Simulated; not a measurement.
Y2C:
```cif
data_C3Y6
_chemical_formula_sum 'Y6 C3'
_space_group_name_H-M_alt 'R-3m :H'
_space_group_IT_number 166
_space_group_name_Hall '-R 3 2"'
_cell_length_a 3.56098
_cell_length_b 3.56098
_cell_length_c 18.28018
_cell_angle_alpha 90.000
_cell_angle_beta 90.000
_cell_angle_gamma 120.000
loop_
_atom_site_label
_atom_site_type_symbol
_atom_site_symmetry_multiplicity
_atom_site_Wyckoff_symbol
_atom_site_fract_x
_atom_site_fract_y
_atom_site_fract_z
_atom_site_occupancy
Y1 Y 6 c 0.00000 0.00000 0.26018 1
C1 C 3 a 0.00000 0.00000 0.00000 1
```
(The calculation used a cell of 3 atoms; values per cell refer to that cell.)

Relaxed with PBEsol.

Q: Decompose the optical modes at the zone centre into irreducible representations, and say which are infrared and Raman allowed.

A: Point group -3m: Γ_opt = A1g + A2u + Eg + Eu. Infrared: A2u, Eu. Raman: A1g, Eg.

Q: Assign frequencies (DFPT, PBEsol in a plane-wave PAW code).

A: Eg 136, A1g 227, Eu 345, A2u 400 cm⁻¹.

The workflow started from a Materials Project entry (that database holds measured and hypothetical structures alike); the Crystallography Open Database files this formula in space group No. 166, but the cells were not matched. Whether it is the stable phase at ambient conditions was not checked. The PBEsol relaxation kept the symmetry of its start; its stability against distortions is not shown here. No spin polarisation was allowed. As this level gives no gap, phonon frequencies hold no LO–TO term and depend on the k-mesh and smearing (Fermi–Dirac, 0.1 eV here).

Potentials: the later of the program's two PAW sets.
